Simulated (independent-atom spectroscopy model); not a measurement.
Model calculation of the refractive index n = 1 − δ + i β from Henke atomic scattering factors, independent atoms; the tables cover 30 eV to 30 keV.

The intended calculation: Cs₂Lu₇CCl₁₈, density 4.552 g/cm³, photon energy 2984.3 eV.

Question: This was typed. What does the program do?

```yaml
formula: Cs2Lu7CCl18
density: 4552   # g/cm3
photon_energy: 2984.3   # eV
```

Answer: It runs and returns δ = 8.069e-02, β = 2.375e-02. The density was typed in kg/m³, 1000 times too large, and δ and β scale with it. The sound input gives δ = 8.069e-05 and β = 2.375e-05.
